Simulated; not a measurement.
Input:

Input:
```yaml
crystal:
  lattice:
    - [-1.7034369892, 1.7034369892, 2.2650217895]
    - [1.7034369892, -1.7034369892, 2.2650217895]
    - [1.7034369892, 1.7034369892, -2.2650217895]
  atoms:
    - { symbol: In, position: [0.0, 0.0, 0.0] }
kpoints:
  mp_grid: { grid: [17, 17, 17] }
hamiltonian:
  xc: r2scan
  pseudopotentials: { kind: paw }
scf:
  occupations: { method: gaussian, width: 0.1 }
relax:
  f_tol: 0.01
  max_steps: 60
  cell: { stress_tol: 0.008 }
output: { eigenvalues: true }
```

Output (shortened):

```
Pseudopotential: In, paw, valence charge 13
Functional definition: r2SCAN
Crystal: 1 atoms, lattice volume = 26.290 Å³
Basis set: ecut = 500 eV, 661 PW (Γ), exchange–correlation on 100×100×100 points (64 copies of the dense FFT grid, shifted against one another)
Bands: 11, of which v1, the nominal top of the filled ones, is band 7 counted from 1 (6 counted from 0)
Symmetry: 16 space group operations
Space group: I4/mmm (ITA 139), of the structure as read, at distance tolerance 3.0e-5 Å
k-points: 405 of 4913
SCF iter   1: F=—  HF=-5611.816823 eV  |F-HF|=—  |Δ(HF+E_count)|=         —  Δρ=7.95e-3  dr2=8.69e-3  dr2_τ=1.23e-3  ethr=1.77e-3  ⟨swp⟩=5.0  Hψ=27148  notcnv=0
preconditioner: auto → none
SCF iter   2: F=—  HF=-5611.820664 eV  |F-HF|=—  |Δ(HF+E_count)|=   3.84e-3  Δρ=3.57e-3  dr2=1.76e-3  dr2_τ=7.96e-5  ethr=6.68e-5  ⟨swp⟩=3.0  Hψ=11878  notcnv=0  defer=187
SCF iter   3: F=—  HF=-5611.820672 eV  |F-HF|=—  |Δ(HF+E_count)|=   8.19e-6  Δρ=4.52e-4  dr2=2.92e-5  dr2_τ=1.15e-6  ethr=1.35e-5  ⟨swp⟩=3.0  Hψ=6875  notcnv=0  defer=187
SCF iter   4: F=—  HF=-5611.820691 eV  |F-HF|=—  |Δ(HF+E_count)|=   1.96e-5  Δρ=4.26e-5  dr2=4.21e-7  dr2_τ=7.27e-8  ethr=2.25e-7  ⟨swp⟩=2.0  Hψ=4871  notcnv=0  defer=187
iter 5 did not close the SCF: its close was put off for the readings that it lacked (scf_convergence_deferred on its scf_iter line)
SCF iter   5: F=-5611.820692 eV  HF=-5611.820692 eV  |F-HF|=7.12e-8  |Δ(HF+E_count)|=   8.01e-7  Δρ=1.97e-5  dr2=6.52e-8  dr2_τ=3.68e-9  ethr=3.24e-9  ⟨swp⟩=3.0  Hψ=6875  notcnv=0  defer=187
SCF iter   6: F=-5611.820692 eV  HF=-5611.820692 eV  |F-HF|=2.77e-9  |Δ(HF+E_count)|=   9.38e-8  Δρ=3.32e-6  dr2=3.41e-9  dr2_τ=5.34e-11  ethr=5.01e-10  ⟨swp⟩=5.5  Hψ=23371  notcnv=0
SCF 1 converged in 6 iterations: F = -5611.820692 eV  dr2 = 3.41e-9
relax step   1: F+E_penalty+E_count = -5611.82069233 eV  Δ(F+E_penalty+E_count) = +0.000e0 eV  max|allowed force component| = 0.000e0 eV/Å  Δτ_max = 0.0000 Å  P = -0.020 GPa  Ω = 26.290 Å³  (6 SCF iters, dr2 threshold 1.00e-7 eV, accepted)
Crystal: 1 atoms, lattice volume = 26.279 Å³
iter 1 solved again at ethr=2.14e-9 eV; its pass at ethr=3.10e-3 eV (dr2=2.78e-7 eV) is discarded
SCF iter   1: F=—  HF=-5611.820689 eV  |F-HF|=—  |Δ(HF+E_count)|=         —  Δρ=3.02e-5  dr2=2.89e-7  dr2_τ=4.72e-6  ethr=2.14e-9  ⟨swp⟩=3.0  Hψ=39003  notcnv=0
preconditioner: auto → none
SCF iter   2: F=—  HF=-5611.820702 eV  |F-HF|=—  |Δ(HF+E_count)|=   1.31e-5  Δρ=1.67e-5  dr2=4.53e-8  dr2_τ=9.72e-10  ethr=2.14e-9  ⟨swp⟩=2.5  Hψ=7305  notcnv=0
SCF iter   3: F=—  HF=-5611.820702 eV  |F-HF|=—  |Δ(HF+E_count)|=   4.81e-8  Δρ=1.09e-5  dr2=1.95e-8  dr2_τ=3.04e-10  ethr=3.48e-10  ⟨swp⟩=1.9  Hψ=4957  notcnv=0
SCF iter   4: F=-5611.820702 eV  HF=-5611.820702 eV  |F-HF|=6.37e-12  |Δ(HF+E_count)|=   2.78e-8  Δρ=1.19e-6  dr2=3.60e-10  dr2_τ=6.43e-12  ethr=4.69e-11  ⟨swp⟩=3.0  Hψ=17331  notcnv=0
SCF 2 converged in 4 iterations: F = -5611.820702 eV  dr2 = 3.60e-10
relax step   2: F+E_penalty+E_count = -5611.82070209 eV  Δ(F+E_penalty+E_count) = -9.765e-6 eV  max|allowed force component| = 0.000e0 eV/Å  Δτ_max = 0.0000 Å  P = -0.002 GPa  Ω = 26.279 Å³  energy of the carried Pulay correction = +1.399e-6 eV  (4 SCF iters, …
Crystal: 1 atoms, lattice volume = 26.280 Å³
iter 1 solved again at ethr=1.10e-9 eV; its pass at ethr=3.10e-3 eV (dr2=1.43e-7 eV) is discarded
SCF iter   1: F=—  HF=-5611.820698 eV  |F-HF|=—  |Δ(HF+E_count)|=         —  Δρ=2.25e-5  dr2=1.60e-7  dr2_τ=2.25e-6  ethr=1.10e-9  ⟨swp⟩=3.0  Hψ=38952  notcnv=0
preconditioner: auto → none
SCF iter   2: F=—  HF=-5611.820704 eV  |F-HF|=—  |Δ(HF+E_count)|=   5.74e-6  Δρ=1.09e-5  dr2=1.80e-8  dr2_τ=5.34e-10  ethr=1.10e-9  ⟨swp⟩=2.6  Hψ=7335  notcnv=0
SCF iter   3: F=—  HF=-5611.820704 eV  |F-HF|=—  |Δ(HF+E_count)|=   2.04e-8  Δρ=7.13e-6  dr2=7.75e-9  dr2_τ=1.41e-10  ethr=1.38e-10  ⟨swp⟩=2.0  Hψ=5048  notcnv=0
SCF iter   4: F=-5611.820704 eV  HF=-5611.820704 eV  |F-HF|=6.82e-11  |Δ(HF+E_count)|=   1.07e-8  Δρ=6.46e-7  dr2=1.12e-10  dr2_τ=8.19e-13  ethr=9.67e-12  ⟨swp⟩=3.0  Hψ=17677  notcnv=0
SCF 3 converged in 4 iterations: F = -5611.820704 eV  dr2 = 1.12e-10
relax step   3: F+E_penalty+E_count = -5611.82070368 eV  Δ(F+E_penalty+E_count) = -1.587e-6 eV  max|allowed force component| = 0.000e0 eV/Å  Δτ_max = 0.0000 Å  P = -0.003 GPa  Ω = 26.280 Å³  energy of the carried Pulay correction = +1.357e-6 eV  (4 SCF iters, …
Crystal: 1 atoms, lattice volume = 26.280 Å³
iter 1 solved again at ethr=1.61e-8 eV; its pass at ethr=3.10e-3 eV (dr2=2.09e-6 eV) is discarded
SCF iter   1: F=—  HF=-5611.820702 eV  |F-HF|=—  |Δ(HF+E_count)|=         —  Δρ=1.68e-6  dr2=1.88e-10  dr2_τ=5.49e-10  ethr=1.61e-8  ⟨swp⟩=3.0  Hψ=40871  notcnv=0
preconditioner: auto → none
SCF iter   2: F=—  HF=-5611.820703 eV  |F-HF|=—  |Δ(HF+E_count)|=   1.77e-7  Δρ=8.49e-7  dr2=5.99e-11  dr2_τ=1.38e-11  ethr=1.45e-12  ⟨swp⟩=2.4  Hψ=7326  notcnv=0
SCF iter   3: F=—  HF=-5611.820703 eV  |F-HF|=—  |Δ(HF+E_count)|=  1.00e-10  Δρ=2.76e-7  dr2=1.28e-11  dr2_τ=9.10e-13  ethr=4.61e-13 (applied; sched 1.00e-12)  ⟨swp⟩=2.0  Hψ=6950  notcnv=0
SCF iter   4: F=—  HF=-5611.820703 eV  |F-HF|=—  |Δ(HF+E_count)|=  4.55e-12  Δρ=6.50e-8  dr2=7.06e-13  dr2_τ=8.22e-14  ethr=9.85e-14 (applied; sched 1.00e-12)  ⟨swp⟩=2.6  Hψ=7604  notcnv=0
SCF iter   5: F=-5611.820703 eV  HF=-5611.820703 eV  |F-HF|=1.82e-12  |Δ(HF+E_count)|=  2.73e-12  Δρ=6.75e-9  dr2=4.04e-15  dr2_τ=6.53e-16  ethr=1.00e-12  ⟨swp⟩=4.6  Hψ=14348  notcnv=0
SCF 4 converged in 5 iterations: F = -5611.820703 eV  dr2 = 4.04e-15
relax step   4: F+E_penalty+E_count = -5611.82070253 eV  Δ(F+E_penalty+E_count) = +1.148e-6 eV  max|allowed force component| = 0.000e0 eV/Å  Δτ_max = 0.0000 Å  P = -0.003 GPa  Ω = 26.280 Å³  stress off target by 3.37e-3 GPa  SCF on the basis re-selected at …
basis re-selected at this cell: Δ(F+E_penalty+E_count) = +1.148e-6 eV, ΔP =  0.000 GPa vs the last step
SCF converged after 5 iterations
Stability not checked: this state was not tested for a lower state beside it, because too few of the mixer's solves of this state at the end of the SCF gave a …
Free energy (F): -5611.820703 eV
Harris-Foulkes:  -5611.820703 eV  (|F-HF|=1.82e-12)
Internal energy: -5611.819047 eV  (E = F + TS)
E sigma→0 (E₀):  -5611.819875 eV
Entropy (-TS):   -0.001655 eV (-1.655 meV/atom)
Fermi energy:    10.184041 eV
--- Per-component energies (eV) ---
  E_band       = -31.624611
  E_kinetic    = 241.209338
  E_local      = -1079.803296  (includes V_loc(G=0)·N_el)
  E_nonlocal   = 366.566097
  E_hartree    = 424.236884
  E_xc         = -201.517406
  E_vxc        = -107.637006  (∫ρ·V_xc dr)
  E_paw        = -4181.452868  (= ΣΔE_a)
  E_vpaw       = -308.086521  (= ΣTr[D̂ρ^β])
  E_aug_tail   = 0.000008  (compensation charges beyond the density's cutoff)
  E_vtau       = 7.653003  (kinetic-family band-sum trace: ∫τ·v_τ [+ j·A + Jᵃ·Aᵃ] dr)
  E_ewald      = -1182.023351
  E_core_change = 0.965546  (= ΣΔE_core)
  E_smearing   = -0.001655  (= −TS)
  E_closure    =  0.000000  (closes the sum)
  Σ components = -5611.820703   (vs F -5611.820703, Δ=0.00e0)
  [band-id]    e_kinetic+e_local+e_nonlocal+2·e_hartree+e_vxc+e_vpaw+e_augmentation_tail+e_vtau = -31.624610   (vs E_band -31.624611, Δ=1.01e-6)
--- Forces (eV/Å), atoms counted from 1 ---
  atom   1  In     0.00000000     0.00000000     0.00000000
  max |Σ_I F_I| component: 0.0 eV/Å
--- Stress (GPa, compression-positive) ---
       -0.003032       0.000000       0.000000
        0.000000      -0.003032       0.000000
        0.000000       0.000000      -0.003372
  P = ⅓ Tr σ = -0.0031 GPa (-0.031 kbar)
--- Band table (eV; the first three rows and the last of 405) ---
  k-point 0: bands = ["-5.1466", "-5.1466", "-5.0671", "-4.9878", "-4.9076", "0.1469", "21.1990", "21.3945", "21.3945", "22.2569", "24.6777"]
  k-point 1: bands = ["-5.1538", "-5.1331", "-5.0579", "-4.9911", "-4.9073", "0.2489", "20.5506", "20.7534", "21.0510", "21.7855", "25.3265"]
  k-point 2: bands = ["-5.1744", "-5.0938", "-5.0314", "-5.0055", "-4.9025", "0.5562", "19.3348", "19.5590", "20.1820", "20.9648", "23.4475"]
  k-point 404: bands = ["-5.3245", "-5.2481", "-4.8026", "-4.7409", "-4.7356", "8.2284", "8.8713", "13.2347", "13.8730", "17.4966", "18.1456"]
--- Relaxed structure (3 steps of the walk, 3 accepted, 1 SCFs on fresh bases) ---
  F+E_penalty+E_count = -5611.82070253 eV   max|allowed force component| = 0.000e0 eV/Å   (the final SCF, on the basis selected at the relaxed cell)
  cell:  # Å, volume = 26.2796 Å³
    - [-1.7021094135158517, 1.7021094135158517, 2.26768941828154]
    - [1.7021094135158517, -1.7021094135158517, 2.26768941828154]
    - [1.7021094135158517, 1.7021094135158517, -2.26768941828154]
  atoms:
    - { symbol: In, position: [0.0, 0.0, 0.0] }
```

Cost: about 70 core-seconds (a rough figure) on shared cores.

Its axis ratio c/a = 1.33 departs by over 6 % from that of the usual cell of this phase: another minimum, or an error of the functional. The cell was relaxed with r²SCAN under the symmetry of its start; its stability against distortions is not shown here. Spin–orbit coupling is left out wherever it is not named.

Potentials: the later of the program's two PAW sets.

The program is a plane-wave DFT code.
